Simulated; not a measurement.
With r²SCAN in a plane-wave PAW code, Ge in the cubic phase (Fd-3m; Ge on 32e) relaxes to a = 12.603 Å.

Electronic character: metallic (no gap). Gap from r²SCAN with spin–orbit coupling: none (metallic).

The bulk modulus is 161 kbar.

The start of the workflow was typed in or built on a structure type. Its sites differ from those of the usual phase in this space group: another stacking or structure type. The r²SCAN relaxation kept the symmetry of its start; its stability against distortions is not shown here. The volume moved by 44 % from the start of the relaxation. Spin–orbit coupling is left out wherever it is not named.

Potentials: the later of the program's two PAW sets.
